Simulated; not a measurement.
GaP:
```
GaP
1.0
    3.83294     0.00000     0.00000
   -1.91647     3.31942     0.00000
    0.00000     0.00000     6.31849
Ga P
2 2
Cartesian
  1.91647   1.10647   3.15966
  0.00000   2.21295   0.00041
  1.91647   1.10647   5.52195
  0.00000   2.21295   2.36271
```

Relaxed with PBEsol. Special points in fractions of this cell's reciprocal vectors: Γ (0.000, 0.000, 0.000); M (0.500, 0.000, 0.000); K (0.333, 0.333, 0.000); A (0.000, 0.000, 0.500); L (0.500, 0.000, 0.500); H (0.333, 0.333, 0.500).

Problem. List the band energies nearest the valence-band maximum at these points for PBEsol in a plane-wave PAW code.

Solution. In eV from the valence-band maximum; about four levels below and three above (degenerate sets whole), none deeper than 8.9 eV; points with the same levels are listed once.

```
k                        below                          above
-  ---------------------------  -----------------------------
Γ  -1.27 -1.27 -0.19 0.00 0.00            1.29 1.81 3.57 3.57
M      -4.29 -2.81 -2.55 -1.23                 1.40 2.81 3.69
K      -4.80 -3.20 -3.20 -2.94                 2.05 4.98 4.98
A      -0.72 -0.72 -0.72 -0.72  2.07 2.07 4.34 4.34 4.34 4.34
L      -2.23 -2.23 -2.15 -2.15            1.58 1.58 2.92 2.92
H      -4.06 -4.06 -1.78 -1.78            2.39 2.39 4.68 4.68
```

Space group P6_3mc (wurtzite). The workflow started from a Materials Project entry (that database holds measured and hypothetical structures alike); the Crystallography Open Database copy checked does not list it. It is not the phase usual at ambient conditions (space group No. 216). The cell was relaxed with PBEsol under the symmetry of its start; its stability against distortions is not shown here. Spin–orbit coupling is left out wherever it is not named.

Potentials: the later of the program's two PAW sets.
